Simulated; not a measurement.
Each is relaxed and computed with PBEsol (plane waves, PAW). Which is the only one with a gap?
(A) SiGe, NiAs type
(B) CdSiN2, R-3m (Cd on 3a, Si on 3b, N on 6c)
(C) Co2Si, P4/nmm (Co on 2a, Co on 2c, Si on 2c)
(D) TiSi2, Cmcm (Ti on 4c, Si on 4c, Si on 4c)

B, CdSiN2, R-3m (Cd on 3a, Si on 3b, N on 6c). CdSiN2: gap 1.26 eV (indirect); SiGe: metal; Co2Si: metal; TiSi2: metal. Spin orders computed, not proven ground states: Co2Si, P4/nmm (Co on 2a, Co on 2c, Si on 2c) ferromagnetic. Constructed cells (a structure type filled with these elements, in neither database checked): SiGe, NiAs type; Co2Si, P4/nmm (Co on 2a, Co on 2c, Si on 2c). Typed or built starts, not in the databases checked: CdSiN2, R-3m (Cd on 3a, Si on 3b, N on 6c). All cells were relaxed under the symmetry of their starts (and spin orders); stability against distortions was not tested throughout. Rows with no word on spin ran without spin polarisation. Scalar-relativistic: spin–orbit coupling is off unless named, which matters more the heavier the elements.

Potentials: the earlier of the program's two PAW sets. The files were generated under PBE; for other functionals the program regenerates the frozen cores, and for LDA and PBEsol the local potential too.
